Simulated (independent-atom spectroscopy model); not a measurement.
Computed as the mass-weighted sum of elemental attenuation coefficients from the Elam tables.

Question: What fraction of a narrow beam of 8.048 keV photons passes 0.0043 mm of KThTi₂O₆ (density 6.262 g/cm³)?

Answer: The formula mass is 462.9 g/mol (xraylib weights).

```tsv
element	atoms	mass fraction	μ/ρ (cm²/g)	product
K	1	0.0845	144.5	12.20
Th	1	0.5012	289.4	145.1
Ti	2	0.2070	199.3	41.24
O	6	0.2074	11.42	2.369
```

The sum is μ/ρ = 200.9 cm²/g, so μ = 1258 cm⁻¹ and the transmission is exp(−μt) = 0.582.
